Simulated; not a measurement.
The cell whose phonons are given is a generated cell of Al: the first start was made by placing the elements on the sites of a structure type, and the end was not matched to a known phase here, so it may be hypothetical. Known forms of Al include space group No. 225.

Phonons of a relaxed structure of Al by density-functional perturbation theory (low response-accuracy setting, no LO–TO term) at Γ and zone-boundary points with q components 0 or ½ of the primitive reciprocal vectors. Method: r2SCAN (plane waves to 500 eV, PAW, scalar-relativistic). Γ-centred k-mesh 16×16×8, Fermi–Dirac smearing 0.05 eV. The values are rounded to 5 cm⁻¹; in metals and narrow-gap cells they move by 10 % and more with mesh and smearing.

```
Al
1.0
    2.81792     0.00000     0.00000
   -1.40896     2.44039     0.00000
    0.00000     0.00000     4.65680
Al
2
Direct
  0.66667   0.33333   0.75000
  0.33333   0.66667   0.25000
```

Space group P6₃/mmc (No. 194), hcp (Mg type).

| q | wavenumbers (cm⁻¹; i marks imaginary) |
|---|---|
| Γ | 0 (×3), 160 (×2), 330 |
| M (½, 0, 0) | 160, 185, 220, 255, 305, 340 |
| A (0, 0, ½) | 100 (×4), 235 (×2) |
| L (½, 0, ½) | 195 (×4), 340 (×2) |

What do these wavenumbers say about the structure?

No instability shows at these points (nothing beyond 15i cm⁻¹, the threshold used here). Other wavevectors were not sampled, so this does not prove stability.

No spin polarisation in the result.
